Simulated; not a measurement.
ZrO2:
```xyz
12
Lattice="5.2873 0.0000 0.0000 0.0000 5.0726 0.0000 0.0000 0.0000 5.0980" Properties=species:S:1:pos:R:3 pbc="T T T"
Zr     0.1617     1.3514     1.2686
Zr     5.1256     3.7213     3.8175
Zr     2.8054     3.7213     1.2686
Zr     2.4819     1.3514     3.8175
O      1.9344     0.3431     0.5462
O      3.3530     4.7295     3.0951
O      4.5780     4.7295     0.5462
O      0.7093     0.3431     3.0951
O      1.2115     2.7203     0.0001
O      4.0758     2.3523     2.5491
O      3.8552     2.3523     0.0001
O      1.4321     2.7203     2.5491
```

Relaxed with r²SCAN.

### Question
Give charges and volumes of the independent atoms from Bader basins, with the unnamed program at the r²SCAN level (PAW).

### Answer


| atom | Bader charge (e) | Bader volume (Å³) |
|---|---|---|
| Zr1 | +2.69 | 9.9 |
| O5 | -1.34 | 12.6 |
| O9 | -1.35 | 11.6 |

Space group Pca2_1. Symmetry was held in the r²SCAN relaxation. The run is not spin-polarised.

Potentials: the later of the program's two PAW sets.
